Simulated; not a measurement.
The relaxed structure here is a generated cell of Si2W: the first start was made by placing the elements on the sites of a structure type, and the end was not matched to a known phase here, so it may be hypothetical. Known forms of Si2W include space group No. 139.

The end point of a relaxation of Si₂W. Calculation: r2SCAN (plane waves to 500 eV, PAW, scalar-relativistic).

```
CELL_PARAMETERS angstrom
      1.71838    -7.77511     0.00000
      1.71838     7.77511     0.00000
      0.00000     0.00000     3.33658
ATOMIC_POSITIONS crystal
  Si 0.93887 0.06113 0.75000
  Si 0.06113 0.93887 0.25000
  Si 0.24772 0.75228 0.75000
  Si 0.75228 0.24772 0.25000
  W  0.62958 0.37042 0.75000
  W  0.37042 0.62958 0.25000
```

### Question
Determine the symmetry and give the standard cell with its independent sites.

### Answer
Space group Cmcm (No. 63); a = 3.4368 Å, b = 15.5502 Å, c = 3.3366 Å, α = β = γ = 90.00°

```csv
atom,site,symmetry,x,y,z
Si,4c,m2m,0.0000,0.0611,0.2500
Si,4c,m2m,0.0000,0.2477,0.7500
W,4c,m2m,0.0000,0.3704,0.2500
```

This is the AFLOW prototype A2B_oC12_63_2c_c (C49, as in ZrSi2).

### Question
Give the shortest distances between elements (the closest pairs, up to four, under 3.6 Å).

### Answer
Si–Si 2.40 Å; Si–W 2.52 Å; W–W 3.34 Å.

| Item | Value |
|---|---|
| Volume per atom | 14.86 Å³ |
| Band gap | zero (metallic) |
| Density of states at the Fermi level | about 0.34 states/eV/atom (0.05 eV Fermi–Dirac broadening, 14×14×14 k-mesh) |

No spin polarisation in the result.

The run could not lose the symmetry of its start, so the end can be a saddle point.
